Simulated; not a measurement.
Polymorphs of GaN, each relaxed with LDA in a plane-wave PAW code:

A: wurtzite (P6_3mc), a = b = 3.1518 Å, c = 5.1384 Å, α = β = 90.00°, γ = 120.00°

B: rock salt (Fm-3m), a = b = c = 4.181 Å, α = β = γ = 90.00°

C: P6_422, a = b = 3.0970 Å, c = 7.2845 Å, α = β = 90.00°, γ = 120.00°

D: zinc blende (F-43m), a = b = c = 4.4554 Å, α = β = γ = 90.00°

Problem. Put the candidates in order of energy per atom at 0 K, lowest first, for LDA.

Solution. A (+0 meV/atom), D (+6 meV/atom), C (+362 meV/atom), B (+441 meV/atom)

Problem. Give each one's gap.

Solution. A 2.13 eV; B 0.59 eV; C 1.77 eV; D 1.96 eV.

Typed or built starts, not in the databases checked: C. Not the usual ambient phase: B; C; D. All cells were relaxed under the symmetry of their starts (and spin orders); stability against distortions was not tested throughout. Scalar-relativistic: spin–orbit coupling is off unless named, which matters more the heavier the elements.

Energies hold the estimated change up to a 700 eV cutoff; steps of a few meV lie near the error of the meshes.

Potentials: the later of the program's two PAW sets.
